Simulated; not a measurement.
KCr₃O₈:
```yaml
crystal:
  lattice:
    - [4.27512, 2.71951, 0.00000]
    - [-4.27512, 2.71951, 0.00000]
    - [-0.68078, 0.00000, 7.61900]
  atoms:
    - { symbol: K, position: [0.00000, 0.00000, 0.00000] }
    - { symbol: Cr, position: [0.00000, 0.00000, 0.50000] }
    - { symbol: Cr, position: [0.37355, 0.62645, 0.70421] }
    - { symbol: Cr, position: [0.62645, 0.37355, 0.29579] }
    - { symbol: O, position: [0.22450, 0.77550, 0.55437] }
    - { symbol: O, position: [0.77550, 0.22450, 0.44563] }
    - { symbol: O, position: [0.68274, 0.31726, 0.10265] }
    - { symbol: O, position: [0.31726, 0.68274, 0.89735] }
    - { symbol: O, position: [0.77001, 0.73331, 0.31919] }
    - { symbol: O, position: [0.22999, 0.26669, 0.68081] }
    - { symbol: O, position: [0.73331, 0.77001, 0.68081] }
    - { symbol: O, position: [0.26669, 0.22999, 0.31919] }
```
The run is spin-polarised; directions of the spins, atom by atom: 0 ↓ 0 0 0 0 0 0 0 0 0 0.

Relaxed with r²SCAN. Special points in fractions of this cell's reciprocal vectors: Γ (0.000, 0.000, 0.000); C (0.352, 0.352, 0.000); C2 (-0.352, 0.648, 0.000); Y2 (-0.500, 0.500, 0.000); M2 (-0.500, 0.500, 0.500); D (-0.342, 0.658, 0.500); D2 (0.342, 0.342, 0.500); A (0.000, 0.000, 0.500); L2 (0.000, 0.500, 0.500); V2 (0.000, 0.500, 0.000).

Task: List the band energies nearest the valence-band maximum at these points for r²SCAN (plane waves, PAW).

Result: In eV from the valence-band maximum; about four levels below and three above (degenerate sets whole), none deeper than 8.9 eV; points with the same levels are listed once.

| k | below | above |
|---|---|---|
| Γ ↑ | -2.05 -1.91 -1.52 -1.34 | 1.22 1.44 1.90 |
| C ↑ | -2.17 -1.82 -1.76 -1.51 | 1.64 1.69 2.04 |
| Y2 ↑ | -1.95 -1.77 -1.74 -1.40 | 1.64 1.78 1.87 |
| M2 ↑ | -1.88 -1.83 -1.73 -1.50 | 1.59 1.89 1.89 |
| D ↑ | -2.08 -1.84 -1.81 -1.62 | 1.65 1.75 2.01 |
| A ↑ | -2.03 -1.86 -1.54 -1.26 | 1.29 1.51 1.85 |
| L2 ↑ | -2.02 -2.01 -1.95 -1.77 -1.72 | 1.44 2.01 2.09 |
| V2 ↑ | -1.98 -1.96 -1.78 -1.66 | 1.40 2.09 2.12 |
| Γ ↓ | -1.49 -1.00 -0.45 -0.41 | 1.40 1.69 1.74 |
| C ↓ | -1.54 -0.39 -0.36 -0.18 | 1.45 1.89 1.92 |
| Y2 ↓ | -1.51 -0.54 -0.24 -0.16 | 1.54 1.66 1.78 |
| M2 ↓ | -1.60 -0.51 -0.22 -0.17 | 1.62 1.65 1.68 |
| D ↓ | -1.65 -0.42 -0.32 -0.13 | 1.52 1.77 1.92 |
| A ↓ | -1.37 -0.96 -0.44 -0.39 | 1.44 1.64 1.82 |
| L2 ↓ | -1.74 -0.79 -0.37 0.00 | 1.63 1.80 1.95 1.95 |
| V2 ↓ | -1.68 -0.80 -0.39 -0.01 | 1.59 1.89 1.95 |

Space group C2/m. The workflow started from a Materials Project entry (that database holds measured and hypothetical structures alike); the Crystallography Open Database files this formula in space group No. 12, but the cells were not matched. Its standing as an ambient phase is unchecked. The cell was relaxed with r²SCAN under the symmetry of its start; its stability against distortions is not shown here. Spin order of the final state: ferromagnetic, with one strongly magnetic Cr per cell. Antiferromagnetic orders between cells need a larger cell and were not tried, so this is not a proven ground state. Other orbital occupations within this spin state were not tried. No Hubbard U is applied.

Potentials: the earlier of the program's two PAW sets. The files were generated under PBE; for other functionals the program regenerates the frozen cores, and for LDA and PBEsol the local potential too.
